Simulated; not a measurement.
Nb₂Co₃Ge:
```yaml
crystal:
  lattice:
    - [4.85347, 0.00000, 0.00000]
    - [-2.42673, 4.20322, 0.00000]
    - [0.00000, 0.00000, 7.60687]
  atoms:
    - { symbol: Nb, position: [0.66667, 0.33333, 0.93804] }
    - { symbol: Nb, position: [0.33333, 0.66667, 0.06196] }
    - { symbol: Nb, position: [0.33333, 0.66667, 0.43804] }
    - { symbol: Nb, position: [0.66667, 0.33333, 0.56196] }
    - { symbol: Co, position: [0.17180, 0.34361, 0.75000] }
    - { symbol: Co, position: [0.82820, 0.65639, 0.25000] }
    - { symbol: Co, position: [0.82820, 0.17180, 0.25000] }
    - { symbol: Co, position: [0.17180, 0.82820, 0.75000] }
    - { symbol: Co, position: [0.65639, 0.82820, 0.75000] }
    - { symbol: Co, position: [0.34361, 0.17180, 0.25000] }
    - { symbol: Ge, position: [0.00000, 0.00000, 0.00000] }
    - { symbol: Ge, position: [0.00000, 0.00000, 0.50000] }
```

This is the r²SCAN-relaxed structure.

### Question
All from r²SCAN in a plane-wave PAW code, unless another level is named. Give the electronic character.

### Answer
metallic (no gap).

### Question
What about the formation energy from the elements (no fitted shifts)?

### Answer
-19 kJ/mol of atoms.

### Question
And the density of states at the Fermi level?

### Answer
1.1 states/eV per atom (mean over ±0.08 eV).

Space group P6_3/mmc. The workflow started from a Materials Project entry (that database holds measured and hypothetical structures alike); the Crystallography Open Database copy checked does not list it. Whether it is the stable phase at ambient conditions was not checked. Symmetry was held in the r²SCAN relaxation; its stability against distortions is not shown here. The run is not spin-polarised. The references are the lowest solids computed at this level, not always the standard phases. Scalar-relativistic: spin–orbit coupling is off unless named, which matters more the heavier the elements.

Potentials: the later of the program's two PAW sets.
